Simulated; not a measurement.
A starting guess for AlC₆:

```xyz
7
Lattice="4.2782 0.0000 0.0000 -2.1391 3.7050 0.0000 0.0000 0.0000 3.3504" Properties=species:S:1:pos:R:3 pbc="T T T"
C      0.7130     1.2350     0.0000
C      2.8521     0.0000     0.0000
C     -1.4261     2.4700     0.0000
C      1.4261     0.0000     0.0000
C      1.4261     2.4700     0.0000
C     -0.7130     1.2350     0.0000
Al     0.0000     0.0000     1.6752
```

Problem. What pressure and largest force component does r²SCAN+D4 (plane waves, PAW) find here?

Solution. 22.4 GPa and 1.48 eV/Å.

Problem. Cell and atoms are relaxed under the start's symmetry. What changes?

Solution. The volume grows by 80.6 % and the energy changes by -297 meV/atom; space group P6/mmm. Structure at the end of this first relaxation, on a 9×9×10 k-mesh:
```xyz
7
Lattice="4.2416 0.0000 0.0000 -2.1208 3.6733 0.0000 0.0000 0.0000 6.1565" Properties=species:S:1:pos:R:3 pbc="T T T"
C      0.7069     1.2244     0.0000
C      2.8278     0.0000     0.0000
C     -1.4139     2.4490     0.0000
C      1.4138     0.0000     0.0000
C      1.4139     2.4490     0.0000
C     -0.7069     1.2244     0.0000
Al     0.0000     0.0000     3.0783
```

The cell is a constructed one: a structure type filled with these elements; neither database checked (COD, Materials Project) lists it. Whether it is the stable phase at ambient conditions was not checked. The cell was relaxed with r²SCAN+D4 under the symmetry of its start; its stability against distortions is not shown here.

Potentials: the later of the program's two PAW sets.
